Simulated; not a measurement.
### Question
Monolayer Zr$_{2}$NS$_{2}$ (M2XT2 MXene (fcc sites)-type, P-3m1 in the vacuum cell, 5 atoms) is relaxed with DFT-r²SCAN+D4 with PAW potentials. What in-plane lattice and thickness result?

### Answer
a = 3.436 Å; 5.69 Å between the outermost nuclei.

Electronic character: metallic. Work function: 5.85 eV. Gap with spin–orbit coupling: none. Bader charges: S -1.07, Zr +2.04, N -1.94 e.

The layer was typed in or built on a layer type; whether it exists free-standing was not checked. Symmetry was held in the r²SCAN+D4 relaxation; whether a distortion lowers the energy is not shown. The workflow began spin-polarised and lost its moments. Scalar-relativistic: spin–orbit coupling is off unless named, which matters more the heavier the elements.

Potentials: the later of the program's two PAW sets.
